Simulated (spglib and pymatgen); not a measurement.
**K$_{2}$Te: one structure**

A powder of K$_{2}$Te is cubic.

Simulated powder pattern, Cu Kα, λ = 1.54184 Å (kinematic, ideal powder, no thermal factors, no anomalous dispersion; the 18 strongest lines at most, above 1 %, up to 2θ = 90°):

```tsv
2θ (°)	I/Imax (%)
18.78	83
21.72	4.3
30.91	100
36.42	46
38.10	1.6
44.28	18
48.50	20
49.84	2.7
54.98	36
58.62	15
64.41	11
67.75	15
68.85	1.5
73.15	15
76.31	5.2
81.50	3.6
84.57	8.1
89.67	18
```

Task: Assign Miller indices and find the cell.

Result: With 1/d² = (h² + k² + l²)/a², the values of sin²θ stand in the ratios 3 : 4 : 8 : 11 : 12 : 16 : 19 : 20 : 24 : 27 : 32 : 35 : 36 : 40 : 43 : 48 : 51 : 56. Centring F, a = b = c = 8.182 Å, α = β = γ = 90.00°. Lines: 18.78° (111), 21.72° (200), 30.91° (220), 36.42° (311), 38.10° (222), 44.28° (400), 48.50° (331), 49.84° (420), 54.98° (422), 58.62° (511)+(333), 64.41° (440), 67.75° (531), 68.85° (442)+(600), 73.15° (620), 76.31° (533), 81.50° (444), 84.57° (711)+(551), 89.67° (642). The structure behind the pattern has space group Fm-3m (No. 225); the lines alone need not fix it.

The structure is the DFT-relaxed one (GGA, GGA+U or r2SCAN) of Materials Project entry mp-1747. (spglib and pymatgen; tolerance 0.01 Å.)
